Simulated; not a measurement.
# A decomposition energy, worked out: MgCdS2

Level of theory: DFT PBE, scalar-relativistic, plane waves, PAW. Settings: cutoff 420 eV, Γ-centred meshes spaced at most about 0.3 Å⁻¹ (2π included), Gaussian smearing. No spin polarisation.

The zero of energy is the elements' standard structures at the same level; no fitted shifts are applied.

These are static total energies at zero pressure. No dispersion correction is applied, so the spacing and binding between layers, chains or molecules are poorly described (MgCdS2 Immm). The reference form of S is held partly by dispersion forces, which this level lacks.

A trial structure of MgCdS2 (reached from: random cell; relaxed: space group Immm (No. 71), a = 3.872 Å, b = 7.753 Å, c = 10.260 Å) has a formation energy of -0.613 eV/atom. At its composition the lowest mixture among the elements and 16 reference phases computed alike (others may be missing) consists of these:

```json
{"phase": "CdS (P6_3mc)", "source": "COD", "ΔE_f (eV/atom)": "-0.660"}
{"phase": "MgS (Fm-3m)", "source": "textbook type", "ΔE_f (eV/atom)": "-1.444"}
```

Question: Write the balanced decomposition and find its energy per atom, per formula unit and per mole of formula units.

Answer: Balancing Mg, Cd and S gives MgCdS2 → CdS + MgS. The left side holds 4 atoms, and the products take 2/4 (CdS) and 2/4 (MgS) of them. The mixture therefore lies at 2/4 × (-0.660) + 2/4 × (-1.444) = -1.052 eV/atom. The reaction energy is -1.052 − (-0.613) = -0.439 eV/atom. Times 4 atoms that is -1.756 eV per MgCdS2, and times 96.485 it is -169 kJ per mole of MgCdS2. Decomposition is downhill, so the trial structure is unstable against this mixture.
